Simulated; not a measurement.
TiPt$_{3}$:
```cif
data_Pt3Ti
_chemical_formula_sum 'Ti1 Pt3'
_space_group_name_H-M_alt 'Pm-3m'
_space_group_IT_number 221
_space_group_name_Hall '-P 4 2 3'
_cell_length_a 3.87307
_cell_length_b 3.87307
_cell_length_c 3.87307
_cell_angle_alpha 90.000
_cell_angle_beta 90.000
_cell_angle_gamma 90.000
loop_
_atom_site_label
_atom_site_type_symbol
_atom_site_symmetry_multiplicity
_atom_site_Wyckoff_symbol
_atom_site_fract_x
_atom_site_fract_y
_atom_site_fract_z
_atom_site_occupancy
Ti1 Ti 1 a 0.00000 0.00000 0.00000 1
Pt1 Pt 3 c 0.00000 0.50000 0.50000 1
```

Relaxed with LDA.

Q: Decompose the optical modes at the zone centre into irreducible representations, and say which are infrared and Raman allowed.

A: Point group m-3m: Γ_opt = 2T1u + T2u. Infrared: T1u. Raman: none.

Q: Assign frequencies (DFPT, plane-wave PAW LDA).

A: T2u 110, T1u 167, T1u 183 cm⁻¹.

The cell was relaxed with LDA under the symmetry of its start; of distortions, only those at the zone centre were tested. The run is not spin-polarised. As this level gives no gap, phonon frequencies hold no LO–TO term and depend on the k-mesh and smearing (Fermi–Dirac, 0.1 eV here). Spin–orbit coupling is left out wherever it is not named.

Potentials: the later of the program's two PAW sets.
